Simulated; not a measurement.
## AgBr (Fm-3m), two-dimensional strain map

Level of theory: DFT PBE, scalar-relativistic, plane waves, PAW. The runs took a 420 eV cutoff, a Γ-centred 8×8×8 mesh and Gaussian smearing (0.05 eV). No spin polarisation. Energies are free energies at this smearing, counted from the undisturbed cell; pressure is positive in compression.

Reference structure (as given, not relaxed at this level; it stands at 1.5 GPa):

```xyz
2
Lattice="0.0000 2.8861 2.8861 2.8861 0.0000 2.8861 2.8861 2.8861 0.0000" Properties=species:S:1:pos:R:3 pbc="T T T"
Ag    2.8861    2.8861    2.8861
Br    0.0000    0.0000    0.0000
```

The cell is strained by p along both x and y and by q along z, fractional coordinates fixed. Points are written (p, q).

Energy above the undisturbed cell in meV/atom (a dash: not computed):

| p \ q | -0.080 | -0.040 | 0.000 | 0.040 | 0.080 |
| --- | --- | --- | --- | --- | --- |
| -0.080 | 336.7 | 240.7 | 182.2 | ? | 128.7 |
| -0.040 | 156.6 | ? | ? | 30.0 | 24.0 |
| 0.000 | ? | 18.9 | 0.0 | -2.4 | 4.5 |
| 0.040 | 30.2 | 3.7 | 2.2 | 14.5 | 33.6 |
| 0.080 | 26.1 | 17.9 | 32.2 | 58.0 | 88.6 |

**Question.** Fill in the withheld energies.

**Answer.** (-0.080, 0.040): 147.8; (-0.040, -0.040): 86.0; (-0.040, 0.000): 48.0; (0.000, -0.080): 66.3.

Cost: 25 of the runs behind this (PBE single point; inputs of 2 atoms) needed 0.43 to 0.83 s of wall time each (median 0.76 s), on one thread (processor not recorded). The program was a development build.
